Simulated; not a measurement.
The relaxed structure here is a generated cell of Be: the first start was made by placing the elements on the sites of a structure type, and the end was not matched to a known phase here, so it may be hypothetical. Known forms of Be include space group No. 194.

The end point of a relaxation of Be. Space group Fm-3m (No. 225), fcc (Cu type). The numbers are results of PBEsol (plane waves to 420 eV, PAW, scalar-relativistic), not measurements.

```cif
data_Be
_chemical_formula_sum 'Be1'
_space_group_name_H-M_alt 'P 1'
_space_group_IT_number 1
_cell_length_a 2.22569
_cell_length_b 2.22569
_cell_length_c 2.22569
_cell_angle_alpha 60.000
_cell_angle_beta 60.000
_cell_angle_gamma 60.000
loop_
_space_group_symop_operation_xyz
  'x, y, z'
loop_
_atom_site_label
_atom_site_type_symbol
_atom_site_fract_x
_atom_site_fract_y
_atom_site_fract_z
_atom_site_occupancy
Be1 Be 0.50000 0.50000 0.50000 1
```

For Be, the volume per atom is 7.80 Å³ and the band gap is no gap (metallic). The density of states at the Fermi level comes out as about 0.13 states/eV/atom (0.05 eV Fermi–Dirac broadening, 25×25×25 k-mesh) and the shortest distances comes out as Be–Be 2.23 Å. The k-mesh comes out as 25×25×25.

No spin polarisation in the result.

It was reached from a disturbed copy of a I4₁/amd (No. 141) cell (AFLOW prototype A_tI4_141_a (A5, as in Sn)), against which it lies -0.66 eV/atom.
